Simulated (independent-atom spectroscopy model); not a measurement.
X-ray reflectivity of AlN / MgO

Model calculation of the specular X-ray reflectivity by Parratt recursion with Névot-Croce roughness and Henke factors; no beam divergence or background; θ is the grazing angle of incidence, not 2θ. Photon energy 10000 eV; layers from the top.

```
layer  density (g/cm³)  thickness (nm)  roughness of its top (nm)
  AlN             2.93            5.46                       0.45
  MgO             3.58       substrate                       0.59
```

(θ (°), log₁₀ R): (0.100, 0.00), (0.150, -0.01), (0.200, -0.02), (0.250, -1.10), (0.300, -1.85), (0.350, -2.34), (0.400, -2.62), (0.450, -2.75), (0.500, -2.83), (0.550, -2.92), (0.600, -3.03), (0.650, -3.16), (0.700, -3.31), (0.750, -3.49), (0.800, -3.69), (0.850, -3.91), (0.900, -4.13), (0.950, -4.32), (1.000, -4.46), (1.050, -4.53), (1.100, -4.57), (1.150, -4.60), (1.200, -4.64), (1.250, -4.70), (1.300, -4.79), (1.350, -4.90), (1.400, -5.03), (1.450, -5.18), (1.500, -5.35), (1.550, -5.50), (1.600, -5.64), (1.650, -5.74), (1.700, -5.81), (1.750, -5.86), (1.800, -5.91), (1.850, -5.97), (1.900, -6.04), (1.950, -6.13), (2.000, -6.23), (2.050, -6.35)

The reflectivity stays below one half from 0.25° on. Away from its ends the grid shows no minima deeper than 0.02 in log₁₀ R, and log₁₀ R is -6.4 at 2.05°.
